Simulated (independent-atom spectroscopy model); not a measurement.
Model calculation of the angle-resolved photoelectron peak ratio of a uniform film on a substrate, with effective attenuation lengths from TPP-2M inelastic mean free paths (nominal band gaps) corrected for elastic scattering by the single-scattering albedo, Dirac-Hartree-Slater cross sections, magic-angle geometry in the dipole approximation. Angles are from the surface normal. Film Ta (15.56 g/cm³) on SiO₂ (2.2 g/cm³), photon energy 1486.7 eV, peaks Ta 4d5/2 (film) and O 1s (substrate).

Attenuation lengths: 1.54 nm for the film peak in the film, 1.24 nm for the substrate peak in the film and 2.59 nm in the substrate.

Q: The model is R = R∞·[1 − exp(−d/(L_f cos θ))]/exp(−d/(L_s cos θ)), with L_f and L_s the lengths of the film and substrate peaks in the film, and R∞ = 2.203 the ratio of the two bulk signals. How thick is the film?

| emission angle (°) | film/substrate ratio |
| --- | --- |
| 0 | 2.74 |
| 10 | 2.81 |
| 20 | 3.03 |
| 30 | 3.46 |
| 40 | 4.27 |
| 45 | 4.93 |
| 50 | 5.90 |
| 55 | 7.40 |

A: d = 1.1 nm. At normal emission 1 − exp(−d/L_f) = 0.512 and exp(−d/L_s) = 0.411, which gives R ≈ 2.74.
